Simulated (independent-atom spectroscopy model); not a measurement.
**X-ray reflectivity of InP / AlAs / CeO₂ / Fe / Si**

Model calculation of the specular X-ray reflectivity by Parratt recursion with Névot-Croce roughness and Henke factors; no beam divergence or background; θ is the grazing angle of incidence, not 2θ. Photon energy 6930.3 eV; layers from the top.

```tsv
layer	density (g/cm³)	thickness (nm)	roughness of its top (nm)
InP	4.36	8.08	0.24
AlAs	3.46	1.82	0.61
CeO₂	6.48	9.49	0.45
Fe	6.87	2.23	0.34
Si	2.33	substrate	0.74
```

```csv
θ (°),log₁₀ R
0.1,-0.03
0.15,-0.05
0.2,-0.07
0.25,-0.10
0.3,-0.17
0.35,-0.36
0.4,-1.09
0.45,-1.98
0.5,-1.40
0.55,-1.67
0.6,-1.91
0.65,-1.83
0.7,-1.96
0.75,-2.48
0.8,-4.33
0.85,-3.06
0.9,-2.90
0.95,-3.23
1,-3.11
1.05,-2.72
1.1,-2.63
1.15,-2.80
1.2,-3.31
1.25,-4.21
1.3,-3.85
1.35,-3.76
1.4,-4.35
1.45,-4.41
1.5,-3.62
1.55,-3.38
1.6,-3.43
1.65,-3.73
1.7,-4.20
1.75,-4.29
1.8,-4.18
1.85,-4.37
1.9,-5.06
1.95,-4.92
2,-4.32
2.05,-4.14
2.1,-4.20
2.15,-4.40
2.2,-4.62
2.25,-4.70
2.3,-4.74
2.35,-4.90
2.4,-5.16
2.45,-5.21
2.5,-4.99
2.55,-4.82
```

The reflectivity stays below one half from 0.35° on. Away from its ends the grid shows 9 minima deeper than 0.02 in log₁₀ R, and log₁₀ R is -4.8 at 2.55°.
